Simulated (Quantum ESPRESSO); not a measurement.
Field gradients of K$_{2}$LiAlF$_{6}$ from the PAW reconstruction of the field gradient on a scalar-relativistic PBE ground state (a modified build of Quantum ESPRESSO, JTH datasets), 22.5 Ha, k-mesh 5×5×5 through Γ:

```
CELL_PARAMETERS angstrom
      0.00000     3.92100     3.92100
      3.92100     0.00000     3.92100
      3.92100     3.92100     0.00000
ATOMIC_POSITIONS crystal
  K  0.25000 0.25000 0.25000
  K  0.75000 0.75000 0.75000
  Li 0.50000 0.50000 0.50000
  Al 0.00000 0.00000 0.00000
  F  0.76597 0.23403 0.23403
  F  0.23403 0.76597 0.23403
  F  0.23403 0.76597 0.76597
  F  0.76597 0.23403 0.76597
  F  0.23403 0.23403 0.76597
  F  0.76597 0.76597 0.23403
```
The cell was made here from an entry of the Crystallography Open Database (unchecked): atoms relaxed with PBE in the measured cell (PBE without dispersion, pw.x of Quantum ESPRESSO, symmetry kept).  Stability against distortions was not tested.

Vzz is the sum of three terms, each taken along its main axis: the smooth valence density, the ions (nucleus and frozen core) with the augmentation charges of all other spheres, and the all-electron minus smooth density in the atom's own sphere. The split hangs on the datasets.  Cores are frozen. Against all-electron runs on small test molecules, this scheme's |Vzz| missed by −6 to +4 % (−29 % in KF) on F.

```json
[
 {"site": "F (atoms 5, 6, 7, 8, 9, 10)", "smooth valence density": "-0.015", "ions and other spheres": "0.146", "own sphere": "(withheld)", "Vzz (a.u.)": "(withheld)"}
]
```

Task: Some entries are withheld; supply them.

Result: 
- F (atoms 5, 6, 7, 8, 9, 10), own sphere: 0.618
- F (atoms 5, 6, 7, 8, 9, 10), Vzz (a.u.): 0.748
